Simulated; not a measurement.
Monolayer Sn (flat triangular-type, P6/mmm in the vacuum cell, 1 atoms) under equal strain ε along x and y, atoms relaxed, plane-wave PAW r²SCAN+D4. Strained cells keep size and symmetry, so buckling is not allowed; words on stability below refer to the unstrained layer.

```tsv
ε (%)	tension xx (N/m)
-4	?
-2	-1.36
0	0.00
2	1.10
4	1.92
```

Q: Fit the shown tensions and predict the withheld one.

A: A parabola gives σ = 0.00 + 61.5ε + (-338)ε² N/m, whose slope estimates C11 + C12. At ε = -0.04 that is -3.00 N/m. The run itself gave -3.22 N/m.

The layer was typed in or built on a layer type; whether it exists free-standing was not checked. It is flat by the symmetry kept. Symmetry was held in the r²SCAN+D4 relaxation; whether a distortion lowers the energy is not shown. The pairwise dispersion correction was not fitted to metals. Scalar-relativistic: spin–orbit coupling is off unless named, which matters more the heavier the elements.

Potentials: the later of the program's two PAW sets.
